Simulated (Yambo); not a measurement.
Input:

```
CELL_PARAMETERS angstrom
      5.45971    -4.21945     0.00000
      5.45971     4.21945     0.00000
     -2.05535     0.00000     4.65102
ATOMIC_POSITIONS crystal
  O  0.22067 0.14423 0.59153
  O  0.77933 0.85577 0.40847
  O  0.85577 0.77933 0.90847
  O  0.14423 0.22067 0.09153
  O  0.16058 0.83942 0.75000
  O  0.83942 0.16058 0.25000
  O  0.00000 0.50000 0.50000
  O  0.50000 0.00000 0.00000
  Si 0.74324 0.94904 0.14030
  Si 0.25676 0.05096 0.85970
  Si 0.05096 0.25676 0.35970
  Si 0.94904 0.74324 0.64030
```

Workflow: PBEsol (pw.x of Quantum ESPRESSO, ONCV potentials, no spin-orbit coupling), then G0W0 in Yambo (2×2×4 Γ-centred k mesh, 304 bands and a 7 Ry block in the screening, 304 bands in G with the Bruneval-Gonze terminator, plasmon pole fitted at 27.2 eV).

Give the PBEsol and G0W0 gaps between the band edges found on this mesh, and say where the edges lie.

Edges: (-0.5, -0.5, 0) → Γ. PBEsol: 5.79 eV; G0W0: 8.77 eV. Nearest settings tried, and what they do to the gap: 140 bands in W: +47 meV; 3 Ry block (135 vectors against 455): +1 meV. Not varied: bands in G, mesh. So the settings aren't converged at that level. 

Geometry of the Materials Project entry, not relaxed at this level.

This is not the ordinary phase of the substance.
